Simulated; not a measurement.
HgS (cinnabar type, space group P3_221)

```xyz
12
Lattice="4.4649 0.0000 0.0000 -2.2325 3.8667 0.0000 0.0000 0.0000 19.5165" Properties=species:S:1:pos:R:3 pbc="T T T"
Hg     3.4345     0.0000     6.5055
Hg     3.4345     0.0000    16.2637
Hg     2.7477     2.9743     3.2527
Hg     2.7477     2.9743    13.0110
Hg     0.5152     0.8924     0.0000
Hg     0.5152     0.8924     9.7582
S      1.9953     0.0000     1.6264
S      1.9953     0.0000    11.3846
S      3.4673     1.7280     8.1319
S      3.4673     1.7280    17.8901
S      1.2348     2.1388     4.8791
S      1.2348     2.1388    14.6373
```

The atoms are displaced by Q × the pattern below (from a DFPT mode at A = (0.0, 0.0, 0.5), largest move 1; Q in Å), at fixed cell. It is one choice among 2 degenerate patterns. (q is in reciprocal vectors of the primitive cell; the cell shown is doubled to hold the pattern.)

```json
[
 {"atom": "Hg1", "x": "0.000", "y": "0.481", "z": "0.590"},
 {"atom": "Hg2", "x": "0.000", "y": "-0.481", "z": "-0.590"},
 {"atom": "Hg3", "x": "0.151", "y": "-0.742", "z": "0.295"},
 {"atom": "Hg4", "x": "-0.151", "y": "0.742", "z": "-0.295"},
 {"atom": "Hg5", "x": "0.151", "y": "0.742", "z": "-0.295"},
 {"atom": "Hg6", "x": "-0.151", "y": "-0.742", "z": "0.295"},
 {"atom": "S7", "x": "-0.385", "y": "0.000", "z": "0.000"},
 {"atom": "S8", "x": "0.385", "y": "0.000", "z": "0.000"},
 {"atom": "S9", "x": "-0.357", "y": "0.016", "z": "0.934"},
 {"atom": "S10", "x": "0.357", "y": "-0.016", "z": "-0.934"},
 {"atom": "S11", "x": "0.357", "y": "0.016", "z": "0.934"},
 {"atom": "S12", "x": "-0.357", "y": "-0.016", "z": "-0.934"}
]
```

All values below come from PBE (plane waves to 420 eV, PAW, scalar-relativistic). k mesh 9×9×2 (Γ-centred), Fermi-Dirac smearing 0.05 eV. E stands for the smeared free energy. HgS was relaxed with its symmetry unable to fall. Spin-orbit coupling is left out, though Hg is heavy. The relaxed volume of HgS is well above the measured one; the method has no dispersion term. ΔE is measured from the undisplaced structure.

| Q (Å) | ΔE (meV/cell) |
|---|---|
| -0.180 | 182.8 |
| -0.150 | 127.1 |
| -0.120 | 81.5 |
| -0.090 | 45.9 |
| -0.060 | withheld |
| -0.030 | 5.1 |
| 0.000 | 0.0 |
| 0.030 | 5.1 |
| 0.060 | withheld |
| 0.090 | 45.9 |
| 0.120 | 81.5 |
| 0.150 | 127.1 |
| 0.180 | 182.8 |

Question: Fit an even polynomial form (powers 2, 4) to the given rows and predict ΔE at Q = -0.060.

Answer: Least squares on the 11 given rows: ΔE = (5672)·Q² + (-931.2)·Q⁴, in meV/cell with Q in Å; root-mean-square residual 0.02 meV/cell. At -0.060 the fit gives 20.4 meV/cell; the calculation gives 20.4 meV/cell, the same to the digits shown. The quadratic term alone would give 20.4 meV/cell.

(A displaced cell: forces are minus the slopes of the energy, force constants its curvatures, and phonons follow from these.)
